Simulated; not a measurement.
## Sn₂As₂Se and its competing phases

Computed with DFT PBE, scalar-relativistic, plane waves, PAW. Settings: cutoff 420 eV, Γ-centred meshes spaced at most about 0.3 Å⁻¹, and about 0.25 Å⁻¹ or finer for metals (2π included), Gaussian smearing. No spin polarisation.

Energies over the elements count from the elements' standard structures at the same level, with no fitted energy shifts. The references include grey tin.

All energies are static (0 K, no zero-point motion). No dispersion correction is applied, so the spacing and binding between layers, chains or molecules are poorly described (SnSe Pnma). In Sn4As3 R-3m an odd number of electrons in the primitive cell allows no gap without spin; a larger cell or a magnetic state could open one. The reference forms of As and Se are held partly by dispersion forces, which this level lacks.

The competitors are the elements and 10 reference phases of this chemical system (from databases or known types, among them As2Se, As2Se3, As4Se3, AsSe, Sn3As, Sn3As4, Sn4As3, SnAs), relaxed at the same level; other known phases may be missing.

The candidate was reached from: random cell.

```
Sn As Se
1.0
    -2.65548    2.65548    4.44240
     2.65548   -2.65548    4.44240
     2.65548    2.65548   -4.44240
Sn As Se
2 2 1
Direct
  0.75000 0.25000 0.50000
  0.25000 0.75000 0.50000
  0.13875 0.13875 0.00000
  0.86125 0.86125 0.00000
  0.50000 0.50000 0.00000
```

The lowest competing mixture at this composition:

```
 phase     space group             source  share of atoms  ΔE_f (eV/atom)
    As               -            element          0.2500         -0.0005
Sn4As3  R-3m (No. 166)                COD          0.3500          -0.074
  SnSe   Pnma (No. 62)  Materials Project          0.4000          -0.438
```

The lowest database cell of As (-0.0005) lies slightly below the reference, hence the non-zero entry.

Problem. What are the hull's energy here, the candidate's formation energy and its margin?

Solution. The hull lies at -0.201 eV/atom, the weighted sum of the last column. The candidate has 0.009 eV/atom, which is 0.21 eV/atom above it. The candidate matches no cell in the subsets of the Crystallography Open Database and the Materials Project at hand. A phase this far over the hull is unlikely to be made. It holds As–As pairs (shortest 2.47 Å).
